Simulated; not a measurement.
**Question.** Each is relaxed and computed with PBE (plane waves, PAW). Which is the only one with a gap?
A. TiC, rock salt
B. SiW, rock salt
C. VGe, rock salt
D. PbSe, rock salt

**Answer.** D, PbSe, rock salt. PbSe: gap 0.43 eV (direct); TiC: metal; VGe: metal; SiW: metal. Spin orders computed, not proven ground states: VGe, rock salt ferromagnetic. Constructed cells (a structure type filled with these elements, in neither database checked): VGe, rock salt; SiW, rock salt. All cells were relaxed under the symmetry of their starts (and spin orders); stability against distortions was not tested throughout. Rows with no word on spin ran without spin polarisation. Scalar-relativistic: spin–orbit coupling is off unless named, which matters more the heavier the elements.

Potentials: the later of the program's two PAW sets.
